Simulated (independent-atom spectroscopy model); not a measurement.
# HfTl₄Te₄: electron backscattering and penetration

Material: HfTl₄Te₄, density 8.203 g/cm³ (from a DFT-relaxed cell). Monte Carlo simulation with 6000 electron tracks, free-atom Dirac elastic cross sections and the Joy-Luo stopping power; no straggling, secondaries or channelling.

Beam tilt 0° from the normal.

| beam (keV) | backscatter coefficient | mean exit energy / beam energy | depth holding 99 % of tracks (nm) | median deposition depth (nm) | radius holding 90 % of exits (nm) |
| --- | --- | --- | --- | --- | --- |
| 5 | 0.44 | 0.74 | 160 | 44 | 73 |
| 20 | 0.46 | 0.76 | 1200 | 350 | 650 |
| 25 | 0.47 | 0.77 | 1800 | 500 | 910 |

Run: 1.7 s of CPU time on 1 thread of Intel(R) Xeon(R) Processor @ 2.60GHz (shared host), peak memory 0.87 GiB.
